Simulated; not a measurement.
Q: ZrSi in space group Cmcm (No. 63; Zr on 4c, Si on 4c) is relaxed with PBE in a plane-wave PAW code. What lattice parameters of the conventional cell result?

A: a = 3.773 Å, b = 9.960 Å, c = 3.770 Å.

Q: Give the free coordinates with the occupied sites.

A: In one choice of origin and axes:

```csv
atom,site,symmetry,x,y,z
Zr,4c,m2m,0.0000,0.3549,0.2500
Si,4c,m2m,0.0000,0.0786,0.2500
```

Q: Is it a metal or does it have a gap at this level?

A: No gap at this level.

The first step of the workflow began from a Materials Project structure, measured or hypothetical; the Crystallography Open Database files this formula in space group No. 63, but the cells were not matched. Whether it is the stable phase at ambient conditions was not checked. The cell was relaxed with PBE under the symmetry of its start; whether a distortion lowers the energy is not shown. No spin polarisation was allowed. Scalar-relativistic: spin–orbit coupling is off unless named, which matters more the heavier the elements.

Potentials: the later of the program's two PAW sets.
